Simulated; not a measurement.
PbI₂ (CdI2 type)

```yaml
crystal:
  lattice:
    - [4.55901, 0.00000, 0.00000]
    - [-2.27951, 3.94822, 0.00000]
    - [0.00000, 0.00000, 6.97266]
  atoms:
    - { symbol: Pb, position: [0.00000, 0.00000, 0.00000] }
    - { symbol: I, position: [0.33333, 0.66667, 0.27094] }
    - { symbol: I, position: [0.66667, 0.33333, 0.72906] }
```

In each cell atom 1 (Pb, nearest neighbour I at 3.240 Å; its periodic images, 4.6 Å or more away, move with it) moves by s·(0.577, 0.577, 0.577) (along Cartesian [111]), the rest being held.

Method: PBE-D3(BJ) (plane waves to 420 eV, PAW, scalar-relativistic). k mesh 7×7×4 (Γ-centred), Fermi-Dirac smearing 0.05 eV. The energy includes the smearing's −TS. PbI2 was relaxed with its symmetry unable to fall. Spin-orbit coupling is left out, though I and Pb are heavy. The zero of ΔE is the undisplaced structure.

```csv
s (Å),ΔE (meV/cell)
-0.320,150.1
-0.256,94.3
-0.192,52.2
-0.128,23.0
-0.064,5.7
0.000,0.0
0.064,5.7
0.128,23.0
0.192,52.2
0.256,94.3
0.320,150.1
```

**Question.** What force constant k = d²E/ds² at s = 0 does the table give?

**Answer.** 2.8 eV/Å². It is the second difference of the nearest points, corrected with the next pair.

**Question.** With k = 2.78 eV/Å² from the forces, is the well harmonic out to s = 0.320 Å?

**Answer.** ½ks² = 142.2 meV/cell against the computed 150.1 meV/cell, so the well is stiffer than harmonic there.

(A displaced cell: forces are minus the slopes of the energy, force constants its curvatures, and phonons follow from these.)
